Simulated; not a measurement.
TaS₂ (CdI2 type)

```cif
data_S2Ta
_chemical_formula_sum 'Ta1 S2'
_space_group_name_H-M_alt 'P 1'
_space_group_IT_number 1
_cell_length_a 3.36719
_cell_length_b 3.36719
_cell_length_c 5.95486
_cell_angle_alpha 90.000
_cell_angle_beta 90.000
_cell_angle_gamma 120.000
loop_
_space_group_symop_operation_xyz
  'x, y, z'
loop_
_atom_site_label
_atom_site_type_symbol
_atom_site_fract_x
_atom_site_fract_y
_atom_site_fract_z
_atom_site_occupancy
Ta1 Ta 0.00000 0.00000 0.00000 1
S1 S 0.33333 0.66667 0.25504 1
S2 S 0.66667 0.33333 0.74496 1
```

This relaxed cell (volume V₀) is scaled evenly in all directions, its shape held. The atoms relax within the cell's symmetry.

The numbers are results of r2SCAN+rVV10 (plane waves to 500 eV, PAW, scalar-relativistic), not measurements. k mesh 16×16×8 (Γ-centred), Fermi-Dirac smearing 0.05 eV. The energy includes the smearing's −TS. With the shape held, the modulus is that of even scaling; a crystal free to change shape is softer. Spin-orbit coupling is left out, though Ta is heavy. TaS2 is run without spin polarisation. TaS2 was relaxed with its symmetry unable to fall. The PAW data are the program's earlier set. ΔE is measured from the relaxed starting cell. The last digit holds for this mesh only.

```json
[
 {"V (Å³/atom)": "18.321", "ΔE (meV/atom)": "14.2"},
 {"V (Å³/atom)": "18.613", "ΔE (meV/atom)": "7.8"},
 {"V (Å³/atom)": "18.906", "ΔE (meV/atom)": "3.4"},
 {"V (Å³/atom)": "19.198", "ΔE (meV/atom)": "0.8"},
 {"V (Å³/atom)": "19.490", "ΔE (meV/atom)": "0.0"},
 {"V (Å³/atom)": "19.783", "ΔE (meV/atom)": "0.8"},
 {"V (Å³/atom)": "20.075", "ΔE (meV/atom)": "3.0"},
 {"V (Å³/atom)": "20.367", "ΔE (meV/atom)": "6.7"},
 {"V (Å³/atom)": "20.660", "ΔE (meV/atom)": "11.5"}
]
```

**Question.** What bulk modulus at fixed cell shape B₀ follows from a third-order Birch-Murnaghan fit?

**Answer.** 58.3 GPa.

**Question.** What is the fitted pressure derivative B₀′?

**Answer.** 4.2.

(A scan under strain: stresses follow from slopes of the energy per volume, elastic moduli from its curvatures.)
